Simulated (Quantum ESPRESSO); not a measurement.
```
MoF6
1.0
   -3.15151     3.15151     3.19902
    3.15151    -3.15151     3.19902
    3.15151     3.15151    -3.19902
Mo F
1 6
Direct
  0.00000   0.00000   0.00000
  0.71199   0.71199   0.00000
  0.28801   0.28801   0.00000
  0.00000   0.70801   0.70801
  0.00000   0.29199   0.29199
  0.70801   0.00000   0.70801
  0.29199   0.00000   0.29199
```
The cell was made here from a computed Materials Project entry: strained by +1 % along the cube axis and by -0.5 % across it, atoms relaxed (PBE without dispersion, pw.x of a modified build of Quantum ESPRESSO, symmetry kept). The parent is MoF6 in Im-3m; whether this form has been observed was not checked. Stability against distortions was not tested. The run has no spin polarisation.

A lattice sum over point charges, one formal value an element (Mo +6, F -1), with no Sternheimer factor, costs far less than a self-consistent run. Taken along the main axis of each site's self-consistent tensor, it gives:

```csv
site,"V along that axis, point charges (a.u.)"
Mo (atom 1),0.001
"F1 (atoms 2, 3)",0.255
"F2 (atoms 4, 5, 6, 7)",0.256
```

Question: How do the values of the PAW reconstruction of the field gradient on a scalar-relativistic PBE ground state (Quantum ESPRESSO, JTH datasets) compare?

Answer: 
```
site  Vzz, PAW (a.u.)  PAW over point charges
----  ---------------  ----------------------
Mo              0.040                       –
F1              0.393                     1.5
F2              0.379                     1.5
```
  Cores are frozen. Against all-electron runs on small test molecules, this scheme's |Vzz| missed by +6 % on Mo, −6 to +4 % (−29 % in KF) on F.
